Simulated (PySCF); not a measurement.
A molecule has these computed properties:

| Property | Result |
|---|---|
| highest occupied level (PBE/def2-TZVP, PySCF; gas phase, geometry PBE-D3(BJ)/def2-SVP) | -5.81 eV |
| highest occupied level (ωB97X/def2-TZVP, PySCF; gas phase, geometry PBE-D3(BJ)/def2-SVP) | -9.10 eV |
| orbital gap (ωB97X/def2-TZVP, PySCF; gas phase, geometry PBE-D3(BJ)/def2-SVP) | 9.36 eV |
| mean static polarisability (PBE/def2-TZVP, PySCF; gas phase, geometry PBE-D3(BJ)/def2-SVP) | 103 bohr³ |
| orbital gap (PBE/def2-TZVP, PySCF; gas phase, geometry PBE-D3(BJ)/def2-SVP) | 3.69 eV |
| dipole moment (ωB97X/def2-TZVP, PySCF; gas phase, geometry PBE-D3(BJ)/def2-SVP) | 3.72 D |
| mean static polarisability (ωB97X/def2-TZVP, PySCF; gas phase, geometry PBE-D3(BJ)/def2-SVP) | 97.8 bohr³ |
| dipole moment (PBE/def2-TZVP, PySCF; gas phase, geometry PBE-D3(BJ)/def2-SVP) | 3.54 D |

Question: Identify it.
A) C2H6IIn (SMILES [CH3][In]([CH3])[I])
B) C3H7NOSi (SMILES C1=CO[SiH2]NC1)
C) CH3AlFIO (SMILES C[O][Al]([F])[I])
D) ClI3Sn (SMILES [Cl][Sn]([I])([I])[I])

Answer: A, C2H6IIn (SMILES [CH3][In]([CH3])[I]). The others differ: C3H7NOSi (SMILES C1=CO[SiH2]NC1) has dipole moment 1.87 D (PBE/def2-TZVP, PySCF; gas phase, geometry B3LYP-D3(BJ)/def2-SVP) and mean static polarisability 69.4 bohr³ (PBE/def2-TZVP, PySCF; gas phase, geometry B3LYP-D3(BJ)/def2-SVP); CH3AlFIO (SMILES C[O][Al]([F])[I]) has orbital gap 4.86 eV (PBE/def2-TZVP, PySCF; gas phase, geometry PBE0-D3(BJ)/def2-SVP) and highest occupied level -6.90 eV (PBE/def2-TZVP, PySCF; gas phase, geometry PBE0-D3(BJ)/def2-SVP); ClI3Sn (SMILES [Cl][Sn]([I])([I])[I]) has dipole moment 1.17 D (PBE/def2-TZVP, PySCF; gas phase, geometry B3LYP-D3(BJ)/def2-SVP) and orbital gap 2.32 eV (PBE/def2-TZVP, PySCF; gas phase, geometry B3LYP-D3(BJ)/def2-SVP).
